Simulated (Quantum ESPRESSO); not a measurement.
```
CELL_PARAMETERS angstrom
      2.51802    -3.56305     0.00000
      2.51802     3.56305     0.00000
      0.00000     0.00000    13.22608
ATOMIC_POSITIONS crystal
  Hg 0.82972 0.17028 0.50122
  Hg 0.17028 0.82972 0.00122
  I  0.89450 0.10550 0.13396
  I  0.10550 0.89450 0.63396
  Br 0.56817 0.43183 0.37682
  Br 0.43183 0.56817 0.87682
```
Geometry: a computed entry of the Materials Project; it was not checked against measured cells. It is HgIBr in Cmc2₁; whether this form has been observed was not checked. Stability against distortions was not tested. Forces on the atoms reach 0.15 eV/Å at this level. The layers lie 3.2 Å apart; this gap hangs on dispersion, and neither it nor the stacking was checked against the measured crystal.

A lattice sum over point charges, one formal value an element (Hg +2, I -1, Br -1), with no Sternheimer factor, costs far less than a self-consistent run. Taken along the main axis of each site's self-consistent tensor, it gives:

```tsv
site	V along that axis, point charges (a.u.)
Hg (atoms 1, 2)	-0.023
I (atoms 3, 4)	0.018
Br (atoms 5, 6)	0.026
```

### Question
How do the values of PBE PAW (JTH datasets; density from pw.x of a modified build of Quantum ESPRESSO, gradients reconstructed from it by a script) compare?

### Answer
```
site  Vzz, PAW (a.u.)  PAW over point charges
----  ---------------  ----------------------
Hg             -5.862                     250
I               7.510                     410
Br              4.775                     190
```
  Cores are frozen. Against all-electron runs on small test molecules, this scheme's |Vzz| missed by −5 % on Br. Hg, I had no test against all-electron runs. Spin–orbit coupling is left out, a limit on Hg, I.
